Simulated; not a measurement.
TiC:
```
CELL_PARAMETERS angstrom
      4.25487     0.00000     0.00000
      0.00000     4.25487     0.00000
      0.00000     0.00000     4.25487
ATOMIC_POSITIONS crystal
  Ti 0.00000 0.50000 0.50000
  Ti 0.50000 0.00000 0.50000
  Ti 0.50000 0.50000 0.00000
  C  0.50000 0.00000 0.00000
  C  0.00000 0.50000 0.00000
  C  0.00000 0.00000 0.50000
```

This is the PBE-relaxed structure.

Task: All from PBE in a plane-wave PAW code, unless another level is named. Give the electronic character.

Result: metallic (no gap).

Task: Give the density of states at the Fermi level.

Result: 0.98 states/eV per atom (mean over ±0.08 eV).

Task: Next, the formation energy from the elements (no fitted shifts)?

Result: 0.51 eV/atom.

Space group Pm-3m. The start of the workflow was typed in or built on a structure type; neither database checked (COD, Materials Project) lists it. It is not the phase usual at ambient conditions (space group No. 225). The cell was relaxed with PBE under the symmetry of its start; whether a distortion lowers the energy is not shown. No spin polarisation was allowed. Its formation energy is positive at this level, so the cell may be metastable or incomplete. The references are the lowest solids computed at this level, not always the standard phases.

Potentials: the earlier of the program's two PAW sets.
